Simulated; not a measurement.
Vacancy hop by nudged elastic band: KLiSe

input.yaml:

```yaml
crystal:
  lattice:
    - [9.148422, 0.0, 0.0]
    - [0.0, 9.148422, 0.0]
    - [0.0, 0.0, 7.332712]
  atoms:
    - { symbol: Li, position: [0.37690355, 0.12409113, 0.00238987] }
    - { symbol: Li, position: [0.12595041, 0.37797176, 0.00060296] }
    - { symbol: K, position: [0.12409394, 0.12627192, 0.64378194] }
    - { symbol: K, position: [0.37769577, 0.37078045, 0.34971574] }
    - { symbol: Se, position: [0.12779202, 0.12499306, 0.20399531] }
    - { symbol: Se, position: [0.37521321, 0.37137947, 0.8009011] }
    - { symbol: Li, position: [0.37461247, 0.62533731, 0.00306573] }
    - { symbol: Li, position: [0.12602356, 0.87482317, -0.00231543] }
    - { symbol: K, position: [0.12635457, 0.62453482, 0.64722616] }
    - { symbol: Se, position: [0.12577658, 0.62131742, 0.20111772] }
    - { symbol: Se, position: [0.37169571, 0.87265736, 0.80388616] }
    - { symbol: Li, position: [0.87613533, 0.12471777, -0.00054495] }
    - { symbol: Li, position: [0.63036667, 0.37622827, 0.00164899] }
    - { symbol: K, position: [0.62732897, 0.12594548, 0.64512819] }
    - { symbol: K, position: [0.8800204, 0.37574027, 0.3553293] }
    - { symbol: Se, position: [0.62333842, 0.12437147, 0.20008436] }
    - { symbol: Se, position: [0.8691484, 0.37489787, 0.80528389] }
    - { symbol: Li, position: [0.87571708, 0.62496288, -0.00397721] }
    - { symbol: Li, position: [0.62374489, 0.87397399, -0.00036494] }
    - { symbol: K, position: [0.62322107, 0.62286747, 0.64577026] }
    - { symbol: K, position: [0.87703738, 0.87579275, 0.35425895] }
    - { symbol: Se, position: [0.62502384, 0.62518105, 0.19951194] }
    - { symbol: Se, position: [0.87420263, 0.87306337, 0.80203541] }
kpoints:
  mp_grid: { grid: [2, 2, 2] }
magnetization:
  spin_polarized: false
scf:
  occupations: { method: gaussian, width: 0.1 }
hamiltonian:
  pseudopotentials: { kind: paw }
  xc: pbe
basis:
  ecutwfc: 420
neb:
  images: 3
  relax_end_points: true
  climbing: true
  f_tol: 0.1
  max_iterations: 40
  order_check: false
  final_atoms:
    - { symbol: Li, position: [0.37690355, 0.12409113, 0.00238987] }
    - { symbol: Li, position: [0.12595041, 0.37797176, 0.00060296] }
    - { symbol: K, position: [0.37894585, -0.12215922, 0.35712578] }
    - { symbol: K, position: [0.37769577, 0.37078045, 0.34971574] }
    - { symbol: Se, position: [0.12779202, 0.12499306, 0.20399531] }
    - { symbol: Se, position: [0.37521321, 0.37137947, 0.8009011] }
    - { symbol: Li, position: [0.37461247, 0.62533731, 0.00306573] }
    - { symbol: Li, position: [0.12602356, 0.87482317, -0.00231543] }
    - { symbol: K, position: [0.12635457, 0.62453482, 0.64722616] }
    - { symbol: Se, position: [0.12577658, 0.62131742, 0.20111772] }
    - { symbol: Se, position: [0.37169571, 0.87265736, 0.80388616] }
    - { symbol: Li, position: [0.87613533, 0.12471777, -0.00054495] }
    - { symbol: Li, position: [0.63036667, 0.37622827, 0.00164899] }
    - { symbol: K, position: [0.62732897, 0.12594548, 0.64512819] }
    - { symbol: K, position: [0.8800204, 0.37574027, 0.3553293] }
    - { symbol: Se, position: [0.62333842, 0.12437147, 0.20008436] }
    - { symbol: Se, position: [0.8691484, 0.37489787, 0.80528389] }
    - { symbol: Li, position: [0.87571708, 0.62496288, -0.00397721] }
    - { symbol: Li, position: [0.62374489, 0.87397399, -0.00036494] }
    - { symbol: K, position: [0.62322107, 0.62286747, 0.64577026] }
    - { symbol: K, position: [0.87703738, 0.87579275, 0.35425895] }
    - { symbol: Se, position: [0.62502384, 0.62518105, 0.19951194] }
    - { symbol: Se, position: [0.87420263, 0.87306337, 0.80203541] }
```

Run with:

```bash
dft run input.yaml --threads 4 --pin off --max-ram 8192MiB --backend cpu --events-out ev --progress --plain --runs-dir out
```

Origin of the cell: a database entry, scaled a little.

The cell is 2×2×1 cells of KLiSe with one K taken out; atom 3 (K) hops into the empty site, 3.88 Å away before the end points are relaxed. All atoms were shaken by about 0.02 Å first.

Output (shortened):

```
Warning: neb: disabling space-group detection — the band's intermediate images generally break the endpoint symmetry, so no spatial operation reduces the k-mesh or symmetrises the density, ex […]
Pseudopotentials: kind: paw
Pseudopotential: Li, paw, valence charge 3, recommended cutoff 420 eV (normal), Li.paw
Pseudopotential: K, paw, valence charge 9, recommended cutoff 420 eV (normal), K.paw
Pseudopotential: Se, paw, valence charge 16, recommended cutoff 420 eV (normal), Se.paw
Functional definition: PBE
  exchange = pbe_x(kappa = kappa, mu = beta*pi^2/3)
  correlation = pbe_c(beta = beta)
parallel-image band execution: 3 concurrent image workers
NEB image 0
Crystal: 23 atoms, lattice volume = 613.701 Å³
Basis set: ecut = 420 eV, 12005 PW (Γ), exchange–correlation on 128×128×100 points (8 copies of the dense FFT grid, shifted against one another)
[… 9 lines left out …]
Initial density: superposition of atomic densities (neutral atoms: chi_scale 0, normalization atom), corrected by the library's trained network
Functional: x = pbe(κ = 0.804, μ = 0.219515), c = pbe(β = 0.066725)
SCF iter   1: F=—  HF=-56181.009332 eV  Δρ=1.67e-3  dr2=5.47e-2
SCF iter   2: F=—  HF=-56180.993844 eV  Δρ=9.06e-4  dr2=1.54e-2
SCF iter   3: F=—  HF=-56180.992411 eV  Δρ=5.54e-4  dr2=4.87e-3
[… 5 lines left out …]
SCF iter   9: F=—  HF=-56180.991303 eV  Δρ=4.69e-6  dr2=5.38e-7
SCF iter  10: F=—  HF=-56180.991303 eV  Δρ=2.42e-6  dr2=1.34e-7
SCF iter  11: F=-56180.991302 eV  HF=-56180.991303 eV  Δρ=1.33e-6  dr2=3.54e-8
NEB iter   1: max|band force component| = 5.620e-1 eV/Å  barrier→ = 0.6067 eV  barrier← = 0.6066 eV  Δτ_max = 0.1504 Å  (57 SCF iters)
NEB iter   2: max|band force component| = 9.572e-2 eV/Å  barrier→ = 0.4560 eV  barrier← = 0.4559 eV  CI = image 2  Δτ_max = 0.0538 Å  (30 SCF iters)
NEB iter   3: max|band force component| = 1.021e-1 eV/Å  barrier→ = 0.4424 eV  barrier← = 0.4424 eV  CI = image 2  Δτ_max = 0.0474 Å  (10 SCF iters)
NEB iter   4: max|band force component| = 2.780e-2 eV/Å  barrier→ = 0.4401 eV  barrier← = 0.4400 eV  CI = image 2  Δτ_max = 0.0000 Å  (28 SCF iters)
--- NEB band (5 images, 4 band iterations, 125 SCF iterations, 67 more in tests of the images' electronic states and relaxations of end points) ---
  forward barrier  = 0.440107 eV
  backward barrier = 0.440049 eV
  lagrangian_above_aufbau_ev (what the smearing adds, to first order; not taken off the barriers): saddle image -0.032181 eV, end points -0.027180 and -0.027257 eV
  climbing image's point = of an order that was not read
  energies are F+E_penalty+E_count in eV, relative to image 0
  image     s (Å)  Δ vs image 0  max|band force component| (eV/Å)
      0    0.0000      0.000000                                 —
      1    0.9507      0.226062                          2.763e-2
  *   2    1.9018      0.440107                          1.003e-2
      3    2.8514      0.226663                          2.780e-2
      4    3.8008      0.000057                                 —
```

The converged band:

```json
{"image": "0", "path over all atoms (Å)": "0.00", "ΔF (eV)": "0.000", "K x": "1.26", "y": "1.03", "z (Å)": "4.80"}
{"image": "1", "path over all atoms (Å)": "0.95", "ΔF (eV)": "0.226", "K x": "1.77", "y": "0.52", "z (Å)": "4.25"}
{"image": "2", "path over all atoms (Å)": "1.90", "ΔF (eV)": "0.440", "K x": "2.29", "y": "0.00", "z (Å)": "3.67"}
{"image": "3", "path over all atoms (Å)": "2.85", "ΔF (eV)": "0.227", "K x": "2.82", "y": "-0.53", "z (Å)": "3.09"}
{"image": "4", "path over all atoms (Å)": "3.80", "ΔF (eV)": "0.000", "K x": "3.33", "y": "-1.04", "z (Å)": "2.55"}
```

Highest image (2), forces in eV/Å:

```xyz
23
Lattice="9.148 0.000 0.000 0.000 9.148 0.000 0.000 0.000 7.333" Properties=species:S:1:pos:R:3:forces:R:3 pbc="T T T" image=2
Li    3.383    1.086    0.005    0.000    0.000    0.000
Li    1.122    3.346   -0.194    0.003    0.002   -0.005
K     2.293   -0.005    3.671    0.000    0.000    0.000
K     3.389    3.466    2.452    0.005    0.003   -0.001
Se    1.060    1.228    1.194    0.001   -0.001    0.010
Se    3.471    3.405    5.934   -0.003    0.003    0.002
Li    3.464    5.793    0.203   -0.003   -0.002    0.005
Li    1.203    8.053    0.005    0.000    0.000    0.000
K     1.197    5.673    4.891   -0.005   -0.003   -0.001
Se    1.115    5.733    1.408    0.003   -0.003   -0.001
Se    3.526    7.910    6.149   -0.001    0.001   -0.010
Li    8.091    1.166   -0.194   -0.002   -0.003   -0.005
Li    5.735    3.437    0.005   -0.002   -0.002    0.000
K     5.764    1.091    4.891    0.003    0.005   -0.001
K     8.071    3.365    2.514   -0.001    0.001   -0.002
Se    5.703    1.173    1.408    0.003   -0.003   -0.001
Se    7.947    3.490    5.906    0.003   -0.003    0.003
Li    8.000    5.702    0.005    0.002    0.002    0.000
Li    5.644    7.972    0.203    0.002    0.003    0.005
K     5.663    5.773    4.829    0.001   -0.001    0.002
K     7.971    8.048    2.452   -0.003   -0.005   -0.001
Se    5.788    5.649    1.436   -0.003    0.003   -0.002
Se    8.031    7.965    5.934   -0.003    0.003    0.002
```

Barrier of this path: 0.44 eV forwards, 0.44 eV backwards, after 4 band iterations.

Caveats: no moments, though an odd count or open d shells may carry them; the k mesh is coarse if the cell is a metal; a small cell with a neutral vacancy and no spin, whose shape can make like sites unlike; the cell is held at a rescaled volume, and strain moves barriers; the hop was drawn among near neighbours and need not be the easiest path; few images and a loose tolerance, and neither the top nor the ends were tested for their order.

Time: 100 s of wall time on 4 CPU thread(s) of a shared host, from the program's own first density.
